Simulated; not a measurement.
## Th3Mg in the antiAuCu3 structure

Computed with an electronic-structure code (plane waves, PAW, 420 eV cutoff): PBEsol, scalar-relativistic, no spin polarisation, Γ-centred 6×6×6 mesh, 0.05 eV Gaussian smearing; PAW files: the program's generated set soft_2.

```
CELL_PARAMETERS angstrom
4.88733 0.00000 0.00000
0.00000 4.88733 0.00000
0.00000 0.00000 4.88733
ATOMIC_POSITIONS crystal
Th 0.00000 0.50000 0.50000
Th 0.50000 0.50000 0.00000
Th 0.50000 0.00000 0.50000
Mg 0.00000 0.00000 0.00000
```

This is a trial structure made by placing the elements on a prototype's sites, so it needn't be the stable form.

The cell above was scaled in volume, its shape and atoms being fixed by the lattice's symmetry. Energies are counted from the cell above.

Cell and atoms are those of this level's equilibrium.

```json
{"V (Å³/atom)": "28.02", "ΔE (meV/atom)": "8.6", "P (GPa)": "2.5"}
{"V (Å³/atom)": "28.60", "ΔE (meV/atom)": "2.0", "P (GPa)": "1.2"}
{"V (Å³/atom)": "29.18", "ΔE (meV/atom)": "0.0", "P (GPa)": "0.0"}
{"V (Å³/atom)": "29.77", "ΔE (meV/atom)": "2.2", "P (GPa)": "-1.2"}
{"V (Å³/atom)": "30.35", "ΔE (meV/atom)": "8.3", "P (GPa)": "-2.2"}
```

(1) What do the points give for the equilibrium volume, the bulk modulus and its pressure derivative (third-order Birch–Murnaghan)?

Answer:

(1) V0 = 29.16 Å³/atom, B0 = 58 GPa, B0′ = 3.3.

B0·V0 = 58.1 GPa × 29.16 Å³ = 10.57 eV/atom sets the scale: near the minimum ΔE ≈ ½ B0 V0 x², with x = V/V0 − 1, and a pressure of 0.6 GPa squeezes the volume by about 1 %. At the ends of the curve: x = −3.9 % predicts 8.1 meV/atom and the run gives 8.6; x = +4.1 % predicts 8.8 meV/atom and the run gives 8.3. The lopsidedness is anharmonic: atoms resist being pushed together more than being pulled apart.

No spin–orbit coupling, a notable omission for heavy elements. The run is a metal.

Cost: 5 of the runs behind this (PBEsol single point; inputs of 4 atoms) took 2.2 to 8.9 s of wall time each (median 2.2 s), on 4 threads (processor not recorded). The program was a development build.
